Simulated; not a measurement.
MoN$_{2}$ (R3m), relaxed and computed with several functionals (plane waves, PAW).

```json
[
 {"functional": "r²SCAN+D4", "a (Å)": "[?]", "c (Å)": "[?]", "V (Å³/atom)": "[?]", "ΔH_f (eV/atom)": "[?]", "spin order, net moment (μB/atom)": "[?]"},
 {"functional": "PBE+D3(BJ)", "a (Å)": "2.983", "c (Å)": "13.347", "V (Å³/atom)": "11.43", "ΔH_f (eV/atom)": "0.48", "spin order, net moment (μB/atom)": "ferromagnetic; net 0.31"},
 {"functional": "PBEsol", "a (Å)": "2.971", "c (Å)": "13.464", "V (Å³/atom)": "11.44", "ΔH_f (eV/atom)": "0.35", "spin order, net moment (μB/atom)": "ferromagnetic; net 0.29"}
]
```

Question: What belongs in the gaps?

Answer: 
- r²SCAN+D4, a (Å): 2.967
- r²SCAN+D4, c (Å): 14.238
- r²SCAN+D4, V (Å³/atom): 12.06
- r²SCAN+D4, ΔH_f (eV/atom): 0.34
- r²SCAN+D4, spin order, net moment (μB/atom): ferromagnetic; net 0.47

Spin orders computed, not proven ground states: MoN2, R3m (Mo on 3a, N on 3a, N on 3a) with r²SCAN+D4 ferromagnetic; MoN2, R3m (Mo on 3a, N on 3a, N on 3a) with PBE+D3(BJ) ferromagnetic; MoN2, R3m (Mo on 3a, N on 3a, N on 3a) with PBEsol ferromagnetic. Typed or built starts, not in the databases checked: MoN2, R3m (Mo on 3a, N on 3a, N on 3a). Weakly bound layers, chains or molecules computed without a dispersion correction, so cells and soft constants are ill determined: MoN2, R3m (Mo on 3a, N on 3a, N on 3a) with PBEsol. All cells were relaxed under the symmetry of their starts (and spin orders); stability against distortions was not tested throughout. Spin–orbit coupling is left out wherever it is not named.

Potentials: the later of the program's two PAW sets.

The program is a plane-wave DFT code.

Formation energies count from the lowest solids of the elements computed at the same level, not from gases.
